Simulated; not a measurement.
### Question
ScAs (rock salt, Fm-3m) is relaxed with the unnamed program at the PBE level (PAW). What lattice parameters of the conventional cell result?

### Answer
a = 5.484 Å.

### Question
Is it a metal or does it have a gap at this level?

### Answer
No gap at this level.

The workflow started from an entry of the Crystallography Open Database (COD). Its standing as an ambient phase is unchecked. The PBE relaxation kept the symmetry of its start; its stability against distortions is not shown here. No spin polarisation was allowed. Scalar-relativistic: spin–orbit coupling is off unless named, which matters more the heavier the elements.

Potentials: the later of the program's two PAW sets.
